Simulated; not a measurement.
Input file for the program:

Input:
```yaml
crystal:
  lattice:
    - [8.48730643, 0.0, 0.0]
    - [-4.243653215, 7.3502229781, 0.0]
    - [0.0, 0.0, 26.0]
  periodic: [true, true, false]
  atoms:
    - { symbol: C, position: [0.5065714431, 0.6650154484, 0.5] }
    - { symbol: C, position: [0.5065714431, 0.8415559947, 0.5] }
    - { symbol: C, position: [0.3349845516, 0.8415559947, 0.5] }
    - { symbol: C, position: [0.1584440053, 0.6650154484, 0.5] }
    - { symbol: C, position: [0.1584440053, 0.4934285569, 0.5] }
    - { symbol: C, position: [0.3349845516, 0.4934285569, 0.5] }
    - { symbol: C, position: [0.8415559947, 0.3349845516, 0.5] }
    - { symbol: C, position: [0.8415559947, 0.5065714431, 0.5] }
    - { symbol: C, position: [0.6650154484, 0.5065714431, 0.5] }
    - { symbol: C, position: [0.4934285569, 0.3349845516, 0.5] }
    - { symbol: C, position: [0.4934285569, 0.1584440053, 0.5] }
    - { symbol: C, position: [0.6650154484, 0.1584440053, 0.5] }
    - { symbol: N, position: [0.3309923202, 0.0, 0.5] }
    - { symbol: N, position: [0.3309923202, 0.3309923202, 0.5] }
    - { symbol: N, position: [0.0, 0.3309923202, 0.5] }
    - { symbol: N, position: [0.6690076798, 0.0, 0.5] }
    - { symbol: N, position: [0.6690076798, 0.6690076798, 0.5] }
    - { symbol: N, position: [0.0, 0.6690076798, 0.5] }
kpoints:
  mp_grid: { grid: [6, 6, 1] }
basis: { xc_grid: 2 }
hamiltonian:
  xc: pbe
  pseudopotentials: { kind: paw }
scf:
  occupations: { method: gaussian, width: 0.005 }
relax:
  f_tol: 0.005
  max_steps: 150
output:
  eigenvalues: true
  stress: true
  write_potential: true
  volumetric_format: []
```

Output (shortened):

```
WARN output.stress: scf.convergence.dr2_threshold = 2.5e-8 eV (the default of a walk held to its f_tol) is looser than the 1.8e-9 eV advised for a printed …
Pseudopotential: C, paw, valence charge 4
Pseudopotential: N, paw, valence charge 5
Functional definition: PBE
Crystal: 18 atoms, lattice volume = 1621.973 Å³
Basis set: ecut = 420 eV, 31641 PW (Γ), exchange–correlation on 120×120×360 points (8 copies of the dense FFT grid, shifted against one another)
Bands: 57, of which v1, the nominal top of the filled ones, is band 39 counted from 1 (38 counted from 0)
Symmetry: 24 space group operations
Space group: P6/mmm (ITA 191), of the structure as read, at distance tolerance 1.2e-4 Å
k-points: 7 of 36
SCF 1 converged in 7 iterations: F = -5310.449386 eV  dr2 = 1.77e-8
relax step   1: F+E_penalty+E_count = -5310.44938601 eV  Δ(F+E_penalty+E_count) = +0.000e0 eV  max|allowed force component| = 1.144e0 eV/Å  Δτ_max = 0.0000 Å  (7 SCF iters, dr2 threshold 6.25e-7 eV, accepted)
Crystal: 18 atoms, lattice volume = 1621.973 Å³
SCF 2 converged in 5 iterations: F = -5310.558212 eV  dr2 = 1.07e-6
relax step   2: F+E_penalty+E_count = -5310.55821210 eV  Δ(F+E_penalty+E_count) = -1.088e-1 eV  max|allowed force component| = 5.594e-1 eV/Å  Δτ_max = 0.0226 Å  (5 SCF iters, dr2 threshold 8.17e-5 eV, accepted)
Crystal: 18 atoms, lattice volume = 1621.973 Å³
SCF 3 converged in 5 iterations: F = -5310.589204 eV  dr2 = 3.70e-6
relax step   3: F+E_penalty+E_count = -5310.58920403 eV  Δ(F+E_penalty+E_count) = -3.099e-2 eV  max|allowed force component| = 6.433e-2 eV/Å  Δτ_max = 0.0179 Å  (5 SCF iters, dr2 threshold 1.96e-5 eV, accepted)
Crystal: 18 atoms, lattice volume = 1621.973 Å³
SCF 4 converged in 5 iterations: F = -5310.589592 eV  dr2 = 3.98e-8
relax step   4: F+E_penalty+E_count = -5310.58959169 eV  Δ(F+E_penalty+E_count) = -3.877e-4 eV  max|allowed force component| = 1.244e-2 eV/Å  Δτ_max = 0.0012 Å  (5 SCF iters, dr2 threshold 2.59e-7 eV, accepted)
Crystal: 18 atoms, lattice volume = 1621.973 Å³
SCF 5 converged in 5 iterations: F = -5310.589599 eV  dr2 = 5.57e-9
relax step   5: F+E_penalty+E_count = -5310.58959942 eV  Δ(F+E_penalty+E_count) = -7.734e-6 eV  max|allowed force component| = 8.417e-3 eV/Å  Δτ_max = 0.0003 Å  (5 SCF iters, accepted)
Crystal: 18 atoms, lattice volume = 1621.973 Å³
SCF 6 converged in 4 iterations: F = -5310.589606 eV  dr2 = 3.06e-9
relax step   6: F+E_penalty+E_count = -5310.58960566 eV  Δ(F+E_penalty+E_count) = -6.240e-6 eV  max|allowed force component| = 3.008e-5 eV/Å  Δτ_max = 0.0001 Å  (4 SCF iters, accepted)
WARN: The output density's exchange-correlation potential varies sharply where the density is thin …
SCF converged after 4 iterations
Stability not checked: this state was not tested for a lower state beside it, because too few of the mixer's solves of this state at the end of the SCF gave a …
Free energy (F): -5310.589606 eV
Harris-Foulkes:  -5310.589606 eV  (|F-HF|=2.36e-11)
Internal energy: -5310.589606 eV  (E = F + TS)
E sigma→0 (E₀):  -5310.589606 eV
Fermi energy:    -5.302782 eV
--- Per-component energies (eV) ---
  E_band       = -1095.031107
  E_kinetic    = 1847.106423
  E_local      = -56651.886342  (includes V_loc(G=0)·N_el)
  E_nonlocal   = 600.774260
  E_hartree    = 27227.465409
  E_xc         = -922.057344
  E_vxc        = -1151.711995  (∫ρ·V_xc dr)
  E_paw        = -1954.041514  (= ΣΔE_a)
  E_vpaw       = -194.244647  (= ΣTr[D̂ρ^β])
  E_aug_tail   = 0.000647  (compensation charges beyond the density's cutoff)
  E_ewald      = 24542.048856
  E_smearing   =  0.000000  (= −TS)
  E_closure    = 0.000000  (closes the sum)
  Σ components = -5310.589606   (vs F -5310.589606, Δ=0.00e0)
--- Forces (eV/Å), atoms counted from 1 ---
  atom   1  C      0.00000389    -0.00003008     0.00000000
  atom   2  C     -0.00002411     0.00001841     0.00000000
  atom   3  C      0.00002411     0.00001841     0.00000000
  atom   4  C     -0.00000389    -0.00003008     0.00000000
  atom   5  C     -0.00002799     0.00001168     0.00000000
  atom   6  C      0.00002799     0.00001168     0.00000000
  atom   7  C      0.00000389     0.00003008     0.00000000
  atom   8  C      0.00002799    -0.00001168     0.00000000
  atom   9  C     -0.00002799    -0.00001168     0.00000000
  atom  10  C     -0.00000389     0.00003008     0.00000000
  atom  11  C      0.00002411    -0.00001841     0.00000000
  atom  12  C     -0.00002411    -0.00001841     0.00000000
  atom  13  N     -0.00001408     0.00000000     0.00000000
  atom  14  N     -0.00000704    -0.00001219     0.00000000
  atom  15  N      0.00000704    -0.00001219     0.00000000
  atom  16  N      0.00001408     0.00000000     0.00000000
  atom  17  N      0.00000704     0.00001219     0.00000000
  atom  18  N     -0.00000704     0.00001219     0.00000000
  max |Σ_I F_I| component: 3.47e-18 eV/Å
--- 2D stress c σ (N/m, compression-positive) ---
       -3.722885       0.000000       0.000000
        0.000000      -3.722885       0.000000
        0.000000       0.000000       0.000000
  P = ½ c Tr σ = -3.7229 N/m
--- Band table (eV; the first three rows and the last of 7) ---
  k-point 0: bands = ["-25.6684", "-24.8911", "-24.8911", "-23.5838", "-23.5838", "-22.6549", "-22.2284", "-19.2146", "-19.0756", "-19.0756", "-18.3842", "-18.3842", "-15.6011", "-15.6011", "-15.1372", "-14.5553", "-14.2788", "-13.0638", "-13.0638", …
  k-point 1: bands = ["-25.6354", "-24.9648", "-24.9033", "-23.5601", "-23.5197", "-22.7145", "-22.1073", "-19.8137", "-19.2765", "-18.7805", "-18.0793", "-18.0336", "-15.9212", "-15.6292", "-14.8757", "-14.8045", "-14.2485", "-13.0914", "-12.9161", …
  k-point 2: bands = ["-25.5445", "-25.1284", "-24.9264", "-23.5227", "-23.3520", "-22.8751", "-21.7757", "-20.4894", "-19.4996", "-18.7026", "-17.4887", "-17.3843", "-16.3716", "-15.8663", "-15.3453", "-14.4406", "-14.0603", "-13.1908", "-13.0382", …
  k-point 6: bands = ["-25.3529", "-25.3529", "-24.9655", "-23.3800", "-23.1709", "-23.1709", "-21.1317", "-21.1317", "-20.0064", "-17.8181", "-17.8181", "-16.8023", "-16.1952", "-16.1952", "-16.1117", "-13.8019", "-13.7329", "-13.7329", "-13.0159", …
  ° read free of the cell's end (the report's vacuum.weakly_bound_levels)
  °? not known for the slab's own: over its row's bound_up_to_ev there, or no deeper under its free states than its continued_xc_part_ev in size
--- Relaxed structure (6 steps of the walk, 6 accepted, 0 SCFs on fresh bases) ---
  F+E_penalty+E_count = -5310.58960566 eV   max|allowed force component| = 3.008e-5 eV/Å
  cell:  # Å, volume = 1621.9735 Å³
    - [8.487306430009808, 0.0, 0.0]
    - [-4.243653215004904, 7.350222978091506, 0.0]
    - [0.0, 0.0, 26.0]
  atoms:
    - { symbol: C, position: [0.5056501884923359, 0.6642467013007323, 0.49999999999999994] }
    - { symbol: C, position: [0.5056501884923359, 0.8414034871916036, 0.49999999999999994] }
    - { symbol: C, position: [0.3357532986992678, 0.8414034871916036, 0.49999999999999994] }
    - { symbol: C, position: [0.1585965128083964, 0.6642467013007323, 0.49999999999999994] }
    - { symbol: C, position: [0.15859651280839643, 0.49434981150766416, 0.49999999999999994] }
    - { symbol: C, position: [0.3357532986992678, 0.49434981150766416, 0.49999999999999994] }
    - { symbol: C, position: [0.8414034871916035, 0.3357532986992678, 0.49999999999999994] }
    - { symbol: C, position: [0.8414034871916036, 0.5056501884923358, 0.49999999999999994] }
    - { symbol: C, position: [0.6642467013007323, 0.5056501884923358, 0.49999999999999994] }
    - { symbol: C, position: [0.4943498115076641, 0.3357532986992678, 0.49999999999999994] }
    - { symbol: C, position: [0.49434981150766416, 0.1585965128083964, 0.49999999999999994] }
    - { symbol: C, position: [0.6642467013007322, 0.1585965128083964, 0.49999999999999994] }
    - { symbol: N, position: [0.3358006256233439, 1.5567519521234276e-19, 0.49999999999999994] }
    - { symbol: N, position: [0.3358006256233439, 0.33580062562334395, 0.49999999999999994] }
    - { symbol: N, position: [2.7755575615628914e-17, 0.33580062562334395, 0.49999999999999994] }
    - { symbol: N, position: [0.6641993743766561, 1.5567519521234276e-19, 0.49999999999999994] }
    - { symbol: N, position: [0.6641993743766561, 0.6641993743766561, 0.49999999999999994] }
    - { symbol: N, position: [0.0, 0.6641993743766561, 0.49999999999999994] }
```

Cost: around 7 core-minutes (rough) on shared cores.

This run is a variant of the relaxed cell: strain +2 % along x, +2 % along y, atoms relaxed.

The layer was typed in or built on a layer type; whether it exists free-standing was not checked. It is flat by the symmetry kept. The strained cell keeps its size and symmetry.

Potentials: the later of the program's two PAW sets.

The program is a plane-wave DFT code.
